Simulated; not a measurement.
## All-electron single point on HfF

Structure: HfF in a generated model structure, strained or displaced out of its symmetry, 4 atoms, 17.21 Å³ an atom.

```
CELL_PARAMETERS angstrom
2.87519 -0.01504 0.10065
-1.45062 2.52333 -0.00469
0.32871 0.17210 9.53210
ATOMIC_POSITIONS crystal
Hf 0.07477 0.79490 0.30643
F 0.40154 0.45148 0.55888
Hf 0.07477 0.79490 0.80643
F 0.40154 0.45148 0.05888
```

DFT with all electrons, full-potential LAPW; PBE, scalar-relativistic, point nuclei, basis target 0.25 meV an atom. Sampling: 3×3×1 (shift 0.0, 0.0, 0.5) k-points, Fermi–Dirac smearing of 0.15 eV. No spin polarisation. This is a sparse mesh, and the values belong to it. Atoms are numbered as listed.

**Question.** Predict forces, stress and pressure.

**Answer.** 
Forces in eV/Å:
```
Hf1 -0.035 -0.016 -0.190
F2   0.035  0.016  0.190
Hf3 -0.035 -0.016 -0.190
F4   0.035  0.016  0.190
```

Pressure -3.43 GPa; stress xx yy zz yz xz xy (GPa, compression positive): 9.85 11.02 -31.17 1.51 2.75 -0.76.

Run time: the PBE single point behind this (4 atoms in its input) needed 30 s of wall time on one thread (processor not recorded). Launch command: `dft run in.yaml --backend cpu --pin off --plain --threads 1 --events-out e.ndjson --runs-dir o`. The host was shared, so the time is rough. The program was a development build.
